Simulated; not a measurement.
Input:

Input:
```yaml
crystal:
  lattice:
    - [3.0425075264, 0.0, 0.0]
    - [0.0, 3.0425075264, 0.0]
    - [0.0, 0.0, 3.4000072925]
  atoms:
    - { symbol: Ru, position: [0.0, 0.0, 0.0] }
    - { symbol: Ta, position: [0.5, 0.5, 0.5] }
kpoints:
  mp_grid: { grid: [13, 13, 12] }
hamiltonian:
  xc: r2scan
  pseudopotentials: { kind: paw }
scf:
  occupations: { method: gaussian, width: 0.1 }
relax:
  f_tol: 0.01
  max_steps: 60
  cell: { stress_tol: 0.015 }
output: { eigenvalues: true }
```

Output (shortened):

```
Pseudopotential: Ru, paw, valence charge 16
Pseudopotential: Ta, paw, valence charge 13
Functional definition: r2SCAN
Crystal: 2 atoms, lattice volume = 31.473 Å³
Basis set: ecut = 500 eV, 805 PW (Γ), exchange–correlation on 96×96×100 points (64 copies of the dense FFT grid, shifted against one another)
Bands: 19, of which v1, the nominal top of the filled ones, is band 15 counted from 1 (14 counted from 0)
Symmetry: 16 space group operations
Space group: P4/mmm (ITA 123), of the structure as read, at distance tolerance 3.2e-5 Å
k-points: 196 of 2028
SCF iter   1: F=—  HF=-15835.710913 eV  |F-HF|=—  |Δ(HF+E_count)|=         —  Δρ=8.43e-3  dr2=1.32e-2  dr2_τ=3.17e-2  ethr=1.77e-3  ⟨swp⟩=5.1  Hψ=16532  notcnv=0
preconditioner: auto → none
SCF iter   2: F=—  HF=-15835.730828 eV  |F-HF|=—  |Δ(HF+E_count)|=   1.99e-2  Δρ=5.40e-3  dr2=5.76e-3  dr2_τ=4.52e-4  ethr=4.56e-5  ⟨swp⟩=2.3  Hψ=7655  notcnv=0
SCF iter   3: F=—  HF=-15835.731613 eV  |F-HF|=—  |Δ(HF+E_count)|=   7.85e-4  Δρ=2.22e-3  dr2=2.82e-3  dr2_τ=1.73e-4  ethr=1.99e-5  ⟨swp⟩=2.7  Hψ=6410  notcnv=0
SCF iter   4: F=—  HF=-15835.731594 eV  |F-HF|=—  |Δ(HF+E_count)|=   1.91e-5  Δρ=2.18e-3  dr2=2.39e-3  dr2_τ=2.61e-4  ethr=9.73e-6  ⟨swp⟩=2.0  Hψ=4871  notcnv=0
SCF iter   5: F=—  HF=-15835.731366 eV  |F-HF|=—  |Δ(HF+E_count)|=   2.28e-4  Δρ=1.05e-3  dr2=5.29e-4  dr2_τ=2.35e-6  ethr=8.26e-6  ⟨swp⟩=1.0  Hψ=3671  notcnv=0
SCF iter   6: F=—  HF=-15835.731309 eV  |F-HF|=—  |Δ(HF+E_count)|=   5.72e-5  Δρ=3.28e-4  dr2=5.85e-5  dr2_τ=6.00e-7  ethr=1.83e-6  ⟨swp⟩=1.1  Hψ=3697  notcnv=0
SCF iter   7: F=—  HF=-15835.731305 eV  |F-HF|=—  |Δ(HF+E_count)|=   3.89e-6  Δρ=5.71e-5  dr2=1.99e-6  dr2_τ=2.23e-8  ethr=2.02e-7  ⟨swp⟩=1.4  Hψ=3787  notcnv=0
SCF iter   8: F=-15835.731305 eV  HF=-15835.731305 eV  |F-HF|=1.87e-8  |Δ(HF+E_count)|=   7.44e-8  Δρ=6.50e-6  dr2=2.31e-8  dr2_τ=8.22e-10  ethr=3.45e-10  ⟨swp⟩=4.9  Hψ=15879  notcnv=0
SCF 1 converged in 8 iterations: F = -15835.731305 eV  dr2 = 2.31e-8
relax step   1: F+E_penalty+E_count = -15835.73130481 eV  Δ(F+E_penalty+E_count) = +0.000e0 eV  max|allowed force component| = 0.0 eV/Å  Δτ_max = 0.0000 Å  P = -0.203 GPa  Ω = 31.473 Å³  (8 SCF iters, dr2 threshold 1.00e-7 eV, accepted)
Crystal: 2 atoms, lattice volume = 31.405 Å³
iter 1 solved again at ethr=1.88e-6 eV; its pass at ethr=3.10e-3 eV (dr2=5.44e-4 eV) is discarded
SCF iter   1: F=—  HF=-15835.729526 eV  |F-HF|=—  |Δ(HF+E_count)|=         —  Δρ=1.09e-3  dr2=4.84e-4  dr2_τ=1.67e-3  ethr=1.88e-6  ⟨swp⟩=2.0  Hψ=20525  notcnv=0
preconditioner: auto → none
SCF iter   2: F=—  HF=-15835.731630 eV  |F-HF|=—  |Δ(HF+E_count)|=   2.10e-3  Δρ=2.36e-3  dr2=3.03e-3  dr2_τ=2.59e-4  ethr=1.67e-6  ⟨swp⟩=2.0  Hψ=6546  notcnv=0  recentre
SCF iter   3: F=—  HF=-15835.731254 eV  |F-HF|=—  |Δ(HF+E_count)|=   3.76e-4  Δρ=5.72e-4  dr2=5.14e-5  dr2_τ=3.67e-6  ethr=1.67e-6  ⟨swp⟩=2.0  Hψ=5040  notcnv=0
SCF iter   4: F=—  HF=-15835.731273 eV  |F-HF|=—  |Δ(HF+E_count)|=   1.85e-5  Δρ=2.99e-4  dr2=9.12e-6  dr2_τ=1.83e-6  ethr=1.77e-7  ⟨swp⟩=1.1  Hψ=3799  notcnv=0
SCF iter   5: F=—  HF=-15835.731281 eV  |F-HF|=—  |Δ(HF+E_count)|=   7.81e-6  Δρ=2.95e-5  dr2=2.30e-7  dr2_τ=2.33e-8  ethr=3.15e-8  ⟨swp⟩=2.2  Hψ=6042  notcnv=0
SCF iter   6: F=-15835.731281 eV  HF=-15835.731281 eV  |F-HF|=9.02e-9  |Δ(HF+E_count)|=   2.84e-8  Δρ=2.14e-5  dr2=1.12e-7  dr2_τ=4.14e-9  ethr=6.90e-10  ⟨swp⟩=4.3  Hψ=13060  notcnv=0
SCF 2 converged in 6 iterations: F = -15835.731281 eV  dr2 = 1.12e-7
relax step   2: F+E_penalty+E_count = -15835.73128063 eV  Δ(F+E_penalty+E_count) = +2.418e-5 eV  max|allowed force component| = 0.0 eV/Å  Δτ_max = 0.0000 Å  P = +0.357 GPa  Ω = 31.405 Å³  energy of the carried Pulay correction = +3.969e-5 eV  (6 SCF iters, …
Crystal: 2 atoms, lattice volume = 31.450 Å³
iter 1 solved again at ethr=6.33e-7 eV; its pass at ethr=3.10e-3 eV (dr2=1.84e-4 eV) is discarded
SCF iter   1: F=—  HF=-15835.730972 eV  |F-HF|=—  |Δ(HF+E_count)|=         —  Δρ=6.55e-4  dr2=1.92e-4  dr2_τ=4.92e-4  ethr=6.33e-7  ⟨swp⟩=2.3  Hψ=19843  notcnv=0
preconditioner: auto → none
SCF iter   2: F=—  HF=-15835.731648 eV  |F-HF|=—  |Δ(HF+E_count)|=   6.76e-4  Δρ=1.54e-3  dr2=1.30e-3  dr2_τ=1.10e-4  ethr=6.33e-7  ⟨swp⟩=2.0  Hψ=6565  notcnv=0  recentre
SCF iter   3: F=—  HF=-15835.731489 eV  |F-HF|=—  |Δ(HF+E_count)|=   1.59e-4  Δρ=3.10e-4  dr2=1.44e-5  dr2_τ=1.02e-6  ethr=6.33e-7  ⟨swp⟩=2.0  Hψ=5028  notcnv=0
SCF iter   4: F=—  HF=-15835.731496 eV  |F-HF|=—  |Δ(HF+E_count)|=   7.30e-6  Δρ=1.47e-4  dr2=2.17e-6  dr2_τ=4.92e-7  ethr=4.98e-8  ⟨swp⟩=1.4  Hψ=4097  notcnv=0
SCF iter   5: F=—  HF=-15835.731497 eV  |F-HF|=—  |Δ(HF+E_count)|=   1.08e-6  Δρ=2.13e-5  dr2=1.25e-7  dr2_τ=1.17e-8  ethr=7.47e-9  ⟨swp⟩=2.0  Hψ=5947  notcnv=0
SCF iter   6: F=—  HF=-15835.731497 eV  |F-HF|=—  |Δ(HF+E_count)|=   1.92e-8  Δρ=1.66e-5  dr2=6.66e-8  dr2_τ=2.53e-9  ethr=4.30e-10  ⟨swp⟩=1.3  Hψ=3792  notcnv=0
SCF iter   7: F=—  HF=-15835.731497 eV  |F-HF|=—  |Δ(HF+E_count)|=  3.18e-10  Δρ=8.00e-6  dr2=1.58e-8  dr2_τ=6.78e-10  ethr=2.30e-10  ⟨swp⟩=1.0  Hψ=3724  notcnv=0
SCF iter   8: F=—  HF=-15835.731497 eV  |F-HF|=—  |Δ(HF+E_count)|=  4.64e-10  Δρ=3.91e-6  dr2=3.56e-9  dr2_τ=1.72e-10  ethr=5.43e-11  ⟨swp⟩=1.0  Hψ=3724  notcnv=0
SCF iter  11: F=-15835.731497 eV  HF=-15835.731497 eV  |F-HF|=9.09e-12  |Δ(HF+E_count)|=    0.00e0  Δρ=9.39e-9  dr2=2.79e-14  dr2_τ=3.51e-15  ethr=1.00e-12  ⟨swp⟩=5.0  Hψ=14755  notcnv=0
the search or the solves at the SCF's close seem to have found levels that the self-consistency loop had missed (the run counts 1) …
SCF 3 converged in 11 iterations: F = -15835.731497 eV  dr2 = 2.79e-14
relax step   3: F+E_penalty+E_count = -15835.73149726 eV  Δ(F+E_penalty+E_count) = -1.925e-4 eV  max|allowed force component| = 0.0 eV/Å  Δτ_max = 0.0000 Å  P = -0.018 GPa  Ω = 31.450 Å³  energy of the carried Pulay correction = +1.389e-5 eV  (11 SCF iters, accepted)
Crystal: 2 atoms, lattice volume = 31.448 Å³
iter 1 solved again at ethr=1.54e-9 eV; its pass at ethr=3.10e-3 eV (dr2=4.45e-7 eV) is discarded
SCF iter   1: F=—  HF=-15835.731498 eV  |F-HF|=—  |Δ(HF+E_count)|=         —  Δρ=2.75e-5  dr2=4.43e-7  dr2_τ=3.25e-7  ethr=1.54e-9  ⟨swp⟩=2.0  Hψ=19529  notcnv=0
preconditioner: auto → none
SCF iter   2: F=—  HF=-15835.731499 eV  |F-HF|=—  |Δ(HF+E_count)|=   7.72e-7  Δρ=7.70e-5  dr2=3.35e-6  dr2_τ=2.81e-7  ethr=1.53e-9  ⟨swp⟩=2.0  Hψ=6235  notcnv=0  recentre
SCF iter   3: F=—  HF=-15835.731499 eV  |F-HF|=—  |Δ(HF+E_count)|=   4.13e-7  Δρ=5.61e-6  dr2=5.79e-9  dr2_τ=5.97e-10  ethr=1.53e-9  ⟨swp⟩=2.0  Hψ=5027  notcnv=0
SCF iter   4: F=—  HF=-15835.731499 eV  |F-HF|=—  |Δ(HF+E_count)|=   2.72e-9  Δρ=2.75e-6  dr2=3.04e-9  dr2_τ=3.61e-10  ethr=5.32e-12  ⟨swp⟩=5.0  Hψ=14069  notcnv=0
SCF iter   5: F=-15835.731499 eV  HF=-15835.731499 eV  |F-HF|=7.89e-10  |Δ(HF+E_count)|=  3.89e-10  Δρ=1.47e-6  dr2=1.01e-9  dr2_τ=3.09e-11  ethr=5.32e-12  ⟨swp⟩=3.0  Hψ=12214  notcnv=0
SCF 4 converged in 5 iterations: F = -15835.731499 eV  dr2 = 1.01e-9
relax step   4: F+E_penalty+E_count = -15835.73149884 eV  Δ(F+E_penalty+E_count) = -1.577e-6 eV  max|allowed force component| = 0.0 eV/Å  Δτ_max = 0.0000 Å  P = +0.005 GPa  Ω = 31.448 Å³  energy of the carried Pulay correction = +1.532e-5 eV  (5 SCF iters, …
Crystal: 2 atoms, lattice volume = 31.448 Å³
iter 1 solved again at ethr=5.74e-8 eV; its pass at ethr=3.10e-3 eV (dr2=1.66e-5 eV) is discarded
SCF iter   1: F=—  HF=-15835.731467 eV  |F-HF|=—  |Δ(HF+E_count)|=         —  Δρ=1.16e-4  dr2=7.83e-8  dr2_τ=3.57e-8  ethr=5.74e-8  ⟨swp⟩=3.2  Hψ=27283  notcnv=0
preconditioner: auto → none
SCF iter   2: F=—  HF=-15835.731479 eV  |F-HF|=—  |Δ(HF+E_count)|=   1.26e-5  Δρ=5.82e-5  dr2=2.35e-8  dr2_τ=2.51e-7  ethr=2.70e-10  ⟨swp⟩=2.0  Hψ=5849  notcnv=0
SCF iter   3: F=—  HF=-15835.731483 eV  |F-HF|=—  |Δ(HF+E_count)|=   3.85e-6  Δρ=2.26e-5  dr2=2.63e-7  dr2_τ=2.15e-8  ethr=8.10e-11  ⟨swp⟩=2.0  Hψ=6391  notcnv=0  recentre
SCF iter   4: F=—  HF=-15835.731483 eV  |F-HF|=—  |Δ(HF+E_count)|=   1.32e-8  Δρ=1.95e-6  dr2=7.18e-10  dr2_τ=2.51e-10  ethr=8.10e-11  ⟨swp⟩=2.0  Hψ=6063  notcnv=0
SCF iter   5: F=—  HF=-15835.731483 eV  |F-HF|=—  |Δ(HF+E_count)|=   2.34e-9  Δρ=5.75e-7  dr2=2.70e-11  dr2_τ=7.33e-12  ethr=2.48e-12  ⟨swp⟩=2.5  Hψ=6013  notcnv=0
SCF iter   6: F=-15835.731483 eV  HF=-15835.731483 eV  |F-HF|=0.00e0  |Δ(HF+E_count)|=  1.20e-10  Δρ=5.40e-8  dr2=5.35e-13  dr2_τ=5.64e-13  ethr=1.00e-12  ⟨swp⟩=4.9  Hψ=17627  notcnv=0
SCF 5 converged in 6 iterations: F = -15835.731483 eV  dr2 = 5.35e-13
relax step   5: F+E_penalty+E_count = -15835.73148324 eV  Δ(F+E_penalty+E_count) = +1.560e-5 eV  max|allowed force component| = 0.0 eV/Å  Δτ_max = 0.0000 Å  P = +0.005 GPa  Ω = 31.448 Å³  stress off target by 5.56e-3 GPa  SCF on the basis re-selected at this …
basis re-selected at this cell: Δ(F+E_penalty+E_count) = +1.560e-5 eV, ΔP =  0.000 GPa vs the last step
the relaxation is at rest under the 16 symmetry operations that the run kept from its start: a minimum is not shown …
SCF converged after 6 iterations
Free energy (F): -15835.731483 eV
Harris-Foulkes:  -15835.731483 eV  (|F-HF|=0.00e0)
Internal energy: -15835.721842 eV  (E = F + TS)
E sigma→0 (E₀):  -15835.726663 eV
Entropy (-TS):   -0.009641 eV (-4.821 meV/atom)
Fermi energy:    21.484346 eV
--- Per-component energies (eV) ---
  E_band       = -197.438160
  E_kinetic    = 881.354633
  E_local      = -1915.141478  (includes V_loc(G=0)·N_el)
  E_nonlocal   = 357.221511
  E_hartree    = 643.781205
  E_xc         = -389.098779
  E_vxc        = -489.614200  (∫ρ·V_xc dr)
  E_paw        = -11901.865089  (= ΣΔE_a)
  E_vpaw       = -348.877636  (= ΣTr[D̂ρ^β])
  E_aug_tail   = 0.000164  (compensation charges beyond the density's cutoff)
  E_vtau       = 30.056461  (kinetic-family band-sum trace: ∫τ·v_τ [+ j·A + Jᵃ·Aᵃ] dr)
  E_ewald      = -3510.906772
  E_core_change = -1.067236  (= ΣΔE_core)
  E_smearing   = -0.009641  (= −TS)
  E_closure    =  0.000000  (closes the sum)
  Σ components = -15835.731483   (vs F -15835.731483, Δ=0.00e0)
  [band-id]    e_kinetic+e_local+e_nonlocal+2·e_hartree+e_vxc+e_vpaw+e_augmentation_tail+e_vtau = -197.438137   (vs E_band -197.438160, Δ=2.36e-5)
--- Forces (eV/Å), atoms counted from 1 ---
  atom   1  Ru     0.00000000     0.00000000     0.00000000
  atom   2  Ta     0.00000000     0.00000000     0.00000000
  max |Σ_I F_I| component: 0.0 eV/Å
--- Stress (GPa, compression-positive) ---
        0.005558       0.000000       0.000000
        0.000000       0.005558       0.000000
        0.000000       0.000000       0.002999
  P = ⅓ Tr σ = 0.0047 GPa (0.047 kbar)
--- Band table (eV; the first three rows and the last of 196) ---
  k-point 0: bands = ["-53.6714", "-48.8568", "-22.8842", "-22.8435", "-22.8435", "-14.6141", "-14.4683", "-14.4683", "12.3463", "15.3311", "15.5745", "18.9637", "18.9637", "19.8549", "22.0055", "23.4562", "26.0309", "26.0897", "26.0897"]
  k-point 1: bands = ["-53.6710", "-48.8567", "-22.8867", "-22.8426", "-22.8426", "-14.6284", "-14.4692", "-14.4692", "12.4873", "15.4266", "15.6453", "18.9841", "18.9841", "19.8917", "21.8332", "23.4318", "25.6949", "25.6949", "25.9510"]
  k-point 2: bands = ["-53.6699", "-48.8566", "-22.8936", "-22.8403", "-22.8403", "-14.6675", "-14.4716", "-14.4716", "12.8983", "15.6909", "15.8553", "19.0471", "19.0471", "19.9965", "21.3587", "23.3206", "24.8385", "24.8385", "25.7305"]
  k-point 195: bands = ["-53.6385", "-48.8064", "-22.9908", "-22.9900", "-22.8915", "-14.8986", "-14.8970", "-14.7240", "17.2825", "17.6375", "17.7729", "18.2389", "18.7176", "18.7254", "21.1557", "21.9636", "25.4992", "26.6837", "29.7695"]
--- Relaxed structure (4 steps of the walk, 3 accepted, 1 SCFs on fresh bases) ---
  F+E_penalty+E_count = -15835.73148324 eV   max|allowed force component| = 0.0 eV/Å   (the final SCF, on the basis selected at the relaxed cell)
  cell:  # Å, volume = 31.4476 Å³
    - [3.0455189241458624, 0.0, 0.0]
    - [0.0, 3.0455189241458624, 0.0]
    - [0.0, 0.0, 3.3905107983860954]
  atoms:
    - { symbol: Ru, position: [7.854549544476363e-90, 0.0, 0.0] }
    - { symbol: Ta, position: [0.5, 0.5, 0.5] }
```

Cost: roughly 90 core-seconds on shared cores.

The workflow started from an entry of the Crystallography Open Database (COD), which files this formula under 2 space groups. Its standing as an ambient phase is unchecked. The cell was relaxed with r²SCAN under the symmetry of its start; whether a distortion lowers the energy is not shown. No spin polarisation was allowed. Spin–orbit coupling is left out wherever it is not named.

Potentials: the later of the program's two PAW sets.

The program is a plane-wave DFT code.
